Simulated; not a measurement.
Ti₂N (anti-rutile) was relaxed and computed twice (plane waves, PAW), once with LDA and once with r²SCAN.

```json
[
 {"": "cell", "run 1": "a = 4.8614 Å, b = 4.8614 Å, c = 2.9795 Å, α = 90.00°, β = 90.00°, γ = 90.00°", "run 2": "a = b = 4.9349 Å, c = 3.0229 Å, α = β = γ = 90.00°"},
 {"": "ΔH_f (eV/atom)", "run 1": "-1.59", "run 2": "-1.45"}
]
```

Problem. Which run used which functional?

Solution. Run 1 is LDA, run 2 is r²SCAN.

Standing as an ambient phase not checked: Ti2N, anti-rutile. All cells were relaxed under the symmetry of their starts (and spin orders); stability against distortions was not tested throughout. Rows with no word on spin ran without spin polarisation.

Potentials: the later of the program's two PAW sets.

The program is a plane-wave DFT code.

Formation energies count from the lowest solids of the elements computed at the same level, not from gases.
